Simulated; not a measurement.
Sn2GeTe3:
Space group P-3m1 (No. 164); a = 4.3515 Å, b = 4.3515 Å, c = 10.6864 Å, α = 90.00°, β = 90.00°, γ = 120.00°

| atom | site | symmetry | x | y | z |
|---|---|---|---|---|---|
| Sn | 2d | 3m. | 0.6667 | 0.3333 | 0.1744 |
| Ge | 1b | -3m. | 0.0000 | 0.0000 | 0.5000 |
| Te | 2d | 3m. | 0.3333 | 0.6667 | 0.3492 |
| Te | 1a | -3m. | 0.0000 | 0.0000 | 0.0000 |

Plane-wave PAW PBEsol gives no gap without spin–orbit coupling.

**Question.** What happens when spin–orbit coupling is switched on?

**Answer.** A gap of about 0.11 eV opens (the smaller of those on the k-mesh and on the standard path; no search for the edges was made).

The first step of the workflow began from a Materials Project structure, measured or hypothetical; the Crystallography Open Database copy checked does not list it. Whether it is the stable phase at ambient conditions was not checked. Symmetry was held in the PBEsol relaxation; of distortions, only those at the zone centre were tested, and some modes there are weakly imaginary.

Potentials: the later of the program's two PAW sets.
